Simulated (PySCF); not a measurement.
**CH3AlCl+ (SMILES [CH3][Al+][Cl]): values from several kinds of calculation**

**Molecular properties.** Highest occupied level: -18.35 eV (HF/def2-TZVPD, PySCF) [1]. Highest occupied level: -16.63 eV (M06-2X/def2-TZVPD, PySCF) [1]. Highest occupied level: -14.02 eV (PBE/def2-TZVPD, PySCF) [1]. Mean static polarisability: 41.7 bohr³ (HF/def2-TZVPD, PySCF) [1]. Mean static polarisability: 44.3 bohr³ (M06-2X/def2-TZVPD, PySCF) [1]. Mean static polarisability: 46.8 bohr³ (PBE/def2-TZVPD, PySCF) [1]. Orbital gap: 13.92 eV (HF/def2-TZVPD, PySCF) [1]. Orbital gap: 9.75 eV (M06-2X/def2-TZVPD, PySCF) [1]. Orbital gap: 5.64 eV (PBE/def2-TZVPD, PySCF) [1].

[1] gas phase, geometry B3LYP-D3(BJ)/def2-TZVP.

Read each number with its level of theory.
